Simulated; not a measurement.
# Trial inputs on Hg$_{3}$Pd

The reference input for the program (plane-wave DFT with PAW):

```yaml
crystal:
  lattice:
    - [4.36495, 0.0, 0.0]
    - [0.0, 4.36495, 0.0]
    - [0.0, 0.0, 4.36495]
  atoms:
    - { symbol: Hg, position: [0.5, 0.0, 0.5] }
    - { symbol: Hg, position: [0.0, 0.5, 0.5] }
    - { symbol: Hg, position: [0.5, 0.5, 0.0] }
    - { symbol: Pd, position: [0.0, 0.0, 0.0] }
basis:
  ecutwfc: 420
kpoints:
  mp_grid: { grid: [4, 4, 4] }
hamiltonian:
  xc: pbe
scf:
  occupations: { method: gaussian, width: 0.1 }
output:
  forces: true
  stress: true
  eigenvalues: true
```

Command:

```bash
dft run input.yaml --threads 1 --pin off --max-ram 1331MiB --backend cpu --events-out ev --progress --plain --runs-dir out
```

The run converges in 6 SCF iterations on 10 irreducible k-points: pressure -0.75 GPa, no gap.

These settings were drawn at random to show what each does; none of the numbers is a converged property of the crystal. Each trial's input is given as a difference from the reference's; energies are extrapolated to zero smearing where there is one, and pressure is positive in compression.

Trial 1:

```diff
 crystal:
   atoms:
-    - { symbol: Hg, position: [0.5, 0.5, 0.0] }
+    - { symbol: Hg, position: [0.5, 0.5] }
 basis:
+  ecutrho_ratio: 8
 hamiltonian:
-  xc: pbe
+  xc: pbesol
 scf:
-  occupations: { method: gaussian, width: 0.1 }
+  occupations: { method: fermi_dirac, width: 0.028 }
+  self_checks: high
+  max_iter: 67
```

The program refuses the input:

```text
Error: YAML parse error: error: line 9 column 21: invalid length 2, expected an array of length 3
```

Next try, with these keys changed back:

```diff
 crystal:
   atoms:
-    - { symbol: Hg, position: [0.5, 0.5] }
+    - { symbol: Hg, position: [0.5, 0.5, 0.0] }
```

The run converges in 7 SCF iterations on 10 irreducible k-points: pressure -6.92 GPa, no gap.

Trial 2:

```diff
 basis:
-  ecutwfc: 420
+  ecutwfc: "29 Ry"
 kpoints:
-  mp_grid: { grid: [4, 4, 4] }
+  mp_grid: { kspacing: 1.1 }
```

The run converges in 7 SCF iterations on 4 irreducible k-points: energy 78.6 meV per atom below the reference, pressure -4.81 GPa, no gap. It warns that the cutoff lies under the recommended one, 420 eV for these potentials.

Trial 3 (volume scaled):

```diff
 crystal:
   lattice:
-    - [4.36495, 0.0, 0.0]
-    - [0.0, 4.36495, 0.0]
-    - [0.0, 0.0, 4.36495]
+    - [4.7516288447, 0.0, 0.0]
+    - [0.0, 4.7516288447, 0.0]
+    - [0.0, 0.0, 4.7516288447]
 basis:
-  ecutwfc: 420
+  ecutwfc: "9 Ha"
 hamiltonian:
-  xc: pbe
+  xc: rpbe
 scf:
-  occupations: { method: gaussian, width: 0.1 }
+  occupations: { method: methfessel_paxton, width: 0.096 }
+  max_iter: 60
```

The run converges in 7 SCF iterations on 10 irreducible k-points: pressure -6.54 GPa (unreliable at so low a cutoff), no gap. It warns that the cutoff lies under the recommended one, 420 eV for these potentials.

Trial 4:

```diff
 hamiltonian:
+  dispersion: d4
 scf:
+  max_iter: 300
```

The run converges in 6 SCF iterations on 10 irreducible k-points: pressure -4.26 GPa, no gap.

Trial 5:

```diff
 basis:
+  ecutrho_ratio: 12
 kpoints:
-  mp_grid: { grid: [4, 4, 4] }
+  mp_grid: { grid: [1, 3, 1] }
 hamiltonian:
-  xc: pbe
+  xc: lda
 scf:
-  occupations: { method: gaussian, width: 0.1 }
+  occupations: { method: tetrahedron }
 output:
+  dos: { method: smearing }
```

The run converges in 9 SCF iterations on 2 irreducible k-points: pressure -6.24 GPa, no gap. It warns that the printed bands weren't solved further after the SCF; that the mesh lowers the symmetry; that forces and stress under tetrahedra may miss the energy's slope.

Trial 6:

```diff
 crystal:
+  symmetry: { detect: false }
 basis:
-  ecutwfc: 420
+  ecutwfc: "36 Ry"
 kpoints:
-  mp_grid: { grid: [4, 4, 4] }
+  mp_grid: { grid: [2, 2, 2] }
 scf:
-  occupations: { method: gaussian, width: 0.1 }
+  occupations: { method: tetrahedron_uncorrected }
```

The run converges in 8 SCF iterations on 8 irreducible k-points: energy 187 meV per atom above the reference, pressure -2.34 GPa, no gap. It warns that the printed bands weren't solved further after the SCF.

Wall times with 4 atoms in the input, where recorded: RPBE single point, 3.8 s; LDA single point, 3.8 s; PBE+D4 single point, 4 s; PBE single point (3 runs), 3.7 to 7.1 s each; PBEsol single point, 6.2 s. They ran on one thread (processor not recorded). This isn't a like-for-like benchmark. The program was a development build.
